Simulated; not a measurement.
**Vacancy hop by nudged elastic band: AgIO₄**

Run with:

```bash
dft run input.yaml --threads 4 --pin off --max-ram 8192MiB --backend cpu --events-out ev --progress --plain --runs-dir out
```

Input:

```yaml
crystal:
  lattice:
    - [-2.71715501, 2.71715501, 6.08038574]
    - [2.71715501, -2.71715501, 6.08038574]
    - [5.43431002, 5.43431002, -12.16077148]
  atoms:
    - { symbol: O, position: [0.17988741, 0.2507667, 0.16310477] }
    - { symbol: O, position: [0.75784007, 0.92090607, 0.03848969] }
    - { symbol: O, position: [0.42024144, 0.85165446, 0.0849929] }
    - { symbol: O, position: [0.35783522, 0.67550555, 0.21592408] }
    - { symbol: O, position: [0.82298761, 0.74642523, 0.33488281] }
    - { symbol: O, position: [0.25163878, 0.07910249, 0.4656442] }
    - { symbol: O, position: [0.58504009, 0.14679584, 0.41666614] }
    - { symbol: O, position: [0.64983516, 0.31625922, 0.28179883] }
    - { symbol: Ag, position: [0.12734032, 0.37423881, 0.37547531] }
    - { symbol: Ag, position: [0.88303937, 0.62497427, 0.12962145] }
    - { symbol: I, position: [0.37899457, 0.12309251, 0.12419137] }
    - { symbol: I, position: [0.61306058, 0.87539707, 0.36846426] }
    - { symbol: O, position: [0.17347429, 0.24765432, 0.66116136] }
    - { symbol: O, position: [0.75285239, 0.92156439, 0.53398411] }
    - { symbol: O, position: [0.41978112, 0.85100057, 0.58528258] }
    - { symbol: O, position: [0.34905459, 0.68324756, 0.71575498] }
    - { symbol: O, position: [0.81788092, 0.75052713, 0.83483886] }
    - { symbol: O, position: [0.24859952, 0.08164556, 0.96296837] }
    - { symbol: O, position: [0.58301982, 0.1555382, 0.91726071] }
    - { symbol: O, position: [0.65188414, 0.32269661, 0.78413326] }
    - { symbol: Ag, position: [0.87741724, 0.62954816, 0.62857461] }
    - { symbol: I, position: [0.37271444, 0.12429447, 0.62532514] }
    - { symbol: I, position: [0.62130507, 0.87579931, 0.87302047] }
kpoints:
  mp_grid: { grid: [3, 3, 2] }
magnetization:
  spin_polarized: false
scf:
  occupations: { method: cold, width: 0.15 }
hamiltonian:
  pseudopotentials: { kind: paw }
  xc: lda
basis:
  ecutwfc: 420
neb:
  images: 3
  relax_end_points: true
  climbing: true
  f_tol: 0.05
  max_iterations: 40
  order_check: false
  final_atoms:
    - { symbol: O, position: [0.17988741, 0.2507667, 0.16310477] }
    - { symbol: O, position: [0.75784007, 0.92090607, 0.03848969] }
    - { symbol: O, position: [0.42024144, 0.85165446, 0.0849929] }
    - { symbol: O, position: [0.35783522, 0.67550555, 0.21592408] }
    - { symbol: O, position: [0.82298761, 0.74642523, 0.33488281] }
    - { symbol: O, position: [0.25163878, 0.07910249, 0.4656442] }
    - { symbol: O, position: [0.58504009, 0.14679584, 0.41666614] }
    - { symbol: O, position: [0.64983516, 0.31625922, 0.28179883] }
    - { symbol: Ag, position: [0.12734032, 0.37423881, 0.37547531] }
    - { symbol: Ag, position: [0.88303937, 0.62497427, 0.12962145] }
    - { symbol: I, position: [0.37899457, 0.12309251, 0.12419137] }
    - { symbol: I, position: [0.61306058, 0.87539707, 0.36846426] }
    - { symbol: O, position: [0.17347429, 0.24765432, 0.66116136] }
    - { symbol: O, position: [0.75285239, 0.92156439, 0.53398411] }
    - { symbol: O, position: [0.41978112, 0.85100057, 0.58528258] }
    - { symbol: O, position: [0.34905459, 0.68324756, 0.71575498] }
    - { symbol: O, position: [0.81788092, 0.75052713, 0.83483886] }
    - { symbol: O, position: [0.24859952, 0.08164556, 0.96296837] }
    - { symbol: O, position: [0.58301982, 0.1555382, 0.91726071] }
    - { symbol: O, position: [0.65188414, 0.32269661, 0.78413326] }
    - { symbol: Ag, position: [1.13287873, 1.3768147, 0.88031157] }
    - { symbol: I, position: [0.37271444, 0.12429447, 0.62532514] }
    - { symbol: I, position: [0.62130507, 0.87579931, 0.87302047] }
```

Origin of the cell: a database entry, scaled a little.

The cell is 1×1×2 cells of AgIO4 with one Ag taken out; atom 21 (Ag) hops into the empty site, 4.07 Å away before the end points are relaxed. All atoms were shaken by about 0.02 Å first.

Output (shortened):

```
SCF iter   1: F=—  HF=-60613.903839 eV  Δρ=2.49e-2  dr2=2.81e0  defer=81
SCF iter   2: F=—  HF=-60613.870435 eV  S|Δr|=    0.00e0  Δρ=3.36e-2  dr2=7.18e0  defer=160  recentre
SCF iter   3: F=—  HF=-60613.636117 eV  S|Δr|=    0.00e0  Δρ=1.75e-2  dr2=1.74e0  defer=160
[… 21 lines left out …]
SCF iter  25: F=—  HF=-60613.529843 eV  S|Δr|=    0.00e0  Δρ=6.91e-6  dr2=2.38e-7  defer=160
SCF iter  26: F=—  HF=-60613.529843 eV  S|Δr|=    0.00e0  Δρ=4.90e-6  dr2=1.29e-7  defer=160
SCF iter  27: F=-60613.529843 eV  HF=-60613.529843 eV  S|Δr|=    0.00e0  Δρ=3.10e-6  dr2=4.93e-8
NEB iter   1: max|band force component| = 1.279e1 eV/Å  barrier→ = 4.8960 eV  barrier← = 4.9209 eV  Δτ_max = 0.2000 Å  (108 SCF iters)
NEB iter   2: max|band force component| = 4.698e0 eV/Å  barrier→ = 1.7160 eV  barrier← = 1.7409 eV  Δτ_max = 0.1574 Å  (60 SCF iters)
NEB iter   3: max|band force component| = 2.314e0 eV/Å  barrier→ = 1.0547 eV  barrier← = 1.0797 eV  Δτ_max = 0.1985 Å  (52 SCF iters)
NEB iter   4: max|band force component| = 5.522e-1 eV/Å  barrier→ = 0.7302 eV  barrier← = 0.7551 eV  Δτ_max = 0.1032 Å  (51 SCF iters)
NEB iter   5: max|band force component| = 3.269e-1 eV/Å  barrier→ = 0.6400 eV  barrier← = 0.6649 eV  CI = image 2  Δτ_max = 0.0836 Å  (45 SCF iters)
NEB iter   6: max|band force component| = 3.406e-1 eV/Å  barrier→ = 0.5798 eV  barrier← = 0.6047 eV  CI = image 2  Δτ_max = 0.0410 Å  (44 SCF iters)
NEB iter   7: max|band force component| = 2.919e-1 eV/Å  barrier→ = 0.5708 eV  barrier← = 0.5957 eV  CI = image 2  Δτ_max = 0.0806 Å  (40 SCF iters)
NEB iter   8: max|band force component| = 2.377e-1 eV/Å  barrier→ = 0.5491 eV  barrier← = 0.5740 eV  CI = image 2  Δτ_max = 0.1634 Å  (44 SCF iters)
NEB iter   9: max|band force component| = 4.180e-1 eV/Å  barrier→ = 0.5316 eV  barrier← = 0.5565 eV  CI = image 2  Δτ_max = 0.0820 Å  (46 SCF iters)
NEB iter  10: max|band force component| = 3.595e-1 eV/Å  barrier→ = 0.5076 eV  barrier← = 0.5325 eV  CI = image 2  Δτ_max = 0.0820 Å  (47 SCF iters)
[… 5 lines left out …]
NEB iter  16: max|band force component| = 4.446e-1 eV/Å  barrier→ = 0.5050 eV  barrier← = 0.5299 eV  CI = image 3  Δτ_max = 0.0998 Å  (46 SCF iters)
NEB iter  17: max|band force component| = 1.901e-1 eV/Å  barrier→ = 0.5131 eV  barrier← = 0.5380 eV  CI = image 3  Δτ_max = 0.1248 Å  (45 SCF iters)
NEB iter  18: max|band force component| = 2.065e-1 eV/Å  barrier→ = 0.5022 eV  barrier← = 0.5272 eV  CI = image 3  Δτ_max = 0.0619 Å  (44 SCF iters)
NEB iter  19: max|band force component| = 1.568e-1 eV/Å  barrier→ = 0.4923 eV  barrier← = 0.5173 eV  CI = image 3  Δτ_max = 0.0622 Å  (38 SCF iters)
NEB iter  20: max|band force component| = 8.673e-2 eV/Å  barrier→ = 0.4812 eV  barrier← = 0.5061 eV  CI = image 3  Δτ_max = 0.0626 Å  (39 SCF iters)
NEB iter  21: max|band force component| = 2.071e-1 eV/Å  barrier→ = 0.4736 eV  barrier← = 0.4985 eV  CI = image 3  Δτ_max = 0.0312 Å  (41 SCF iters)
NEB iter  22: max|band force component| = 1.053e-1 eV/Å  barrier→ = 0.4694 eV  barrier← = 0.4943 eV  CI = image 3  Δτ_max = 0.0312 Å  (36 SCF iters)
NEB iter  23: max|band force component| = 6.802e-2 eV/Å  barrier→ = 0.4679 eV  barrier← = 0.4928 eV  CI = image 3  Δτ_max = 0.0312 Å  (34 SCF iters)
NEB iter  24: max|band force component| = 5.733e-2 eV/Å  barrier→ = 0.4664 eV  barrier← = 0.4913 eV  CI = image 3  Δτ_max = 0.0312 Å  (37 SCF iters)
NEB iter  25: max|band force component| = 4.006e-2 eV/Å  barrier→ = 0.4640 eV  barrier← = 0.4890 eV  CI = image 3  Δτ_max = 0.0000 Å  (34 SCF iters)
--- NEB band (5 images, 25 band iterations, 1163 SCF iterations, 399 more in tests of the images' electronic states and relaxations of end points) ---
  forward barrier  = 0.464028 eV
  backward barrier = 0.488958 eV
  lagrangian_above_aufbau_ev (what the smearing adds, to first order; not taken off the barriers): saddle image +0.002973 eV, end points +0.004078 and +0.000893 eV
  climbing image's point = of an order that was not read
  energies are F+E_penalty+E_count in eV, relative to image 0
  image     s (Å)  Δ vs image 0  max|band force component| (eV/Å)
      0    0.0000      0.000000                                 —
      1    2.0680      0.244118                          3.061e-2
      2    4.1344      0.281051                          1.057e-2
  *   3    6.2011      0.464028                          4.006e-2
      4    8.6984     -0.024930                                 —
```

The converged band:

| image | path over all atoms (Å) | ΔF (eV) | Ag x | y | z (Å) |
| --- | --- | --- | --- | --- | --- |
| 0 | 0.00 | 0.000 | 2.71 | 4.22 | 1.97 |
| 1 | 2.07 | 0.244 | 3.04 | 4.27 | 2.17 |
| 2 | 4.13 | 0.281 | 4.12 | 4.16 | 3.02 |
| 3 | 6.20 | 0.464 | 4.23 | 4.03 | 3.11 |
| 4 | 8.70 | -0.025 | 5.54 | 3.93 | 4.09 |

Highest image (3), forces in eV/Å:

```xyz
23
Lattice="-2.717 2.717 6.080 2.717 -2.717 6.080 5.434 5.434 -12.161" Properties=species:S:1:pos:R:3:forces:R:3 pbc="T T T" image=3
O     1.446    0.461    0.913    0.021   -0.010    0.002
O     1.034    0.144   10.048   -0.040   -0.029   -0.010
O     1.551   -0.088    6.798   -0.042    0.038   -0.020
O     1.735   -0.081    3.640    0.009   -0.003    0.001
O     1.485    2.208    5.439   -0.006    0.033   -0.004
O     1.761    2.547   -3.834    0.013   -0.002    0.000
O     1.227    2.823   -0.576    0.020   -0.015   -0.004
O     0.919    2.751    2.687   -0.012   -0.014   -0.006
Ag    2.866    1.513   -1.823    0.007    0.004    0.003
Ag    0.080    1.529    7.211    0.009    0.005    0.017
I     0.134    1.596    1.555    0.035   -0.005   -0.022
I     2.640    1.053    4.651   -0.028   -0.025    0.017
O     3.909    3.227   -5.653   -0.008   -0.006    0.002
O     3.600    2.123    3.561    0.016   -0.001    0.017
O     3.989    2.003    0.332    0.005    0.014    0.000
O     4.827    2.885   -2.183    0.010    0.011   -0.017
O     4.371    5.009   -0.212    0.001    0.007    0.004
O     4.511    5.986   -9.556    0.013    0.002    0.011
O     4.110    6.063   -6.329   -0.009   -0.006   -0.004
O     3.175    5.227   -3.687   -0.004    0.017   -0.006
Ag    4.229    4.026    3.107   -0.009   -0.007   -0.009
I     2.542    3.927   -4.777   -0.017   -0.020    0.013
I     5.598    4.254   -1.244    0.016    0.013    0.015
```

Barrier of this path: 0.46 eV forwards, 0.49 eV backwards, after 25 band iterations.

Caveats: no moments, though an odd count or open d shells may carry them; no spin-orbit coupling, though heavy elements are present; the k mesh is coarse if the cell is a metal; a small cell with a neutral vacancy and no spin, whose shape can make like sites unlike; the cell is held at a rescaled volume, and strain moves barriers; the hop was drawn among near neighbours and need not be the easiest path; few images and a loose tolerance, and neither the top nor the ends were tested for their order; another atom moves far along the path.

Time: 38 min on 4 threads of Arm Neoverse V2, with other jobs on the host, peak memory 2.7 GiB, from the program's own first density.
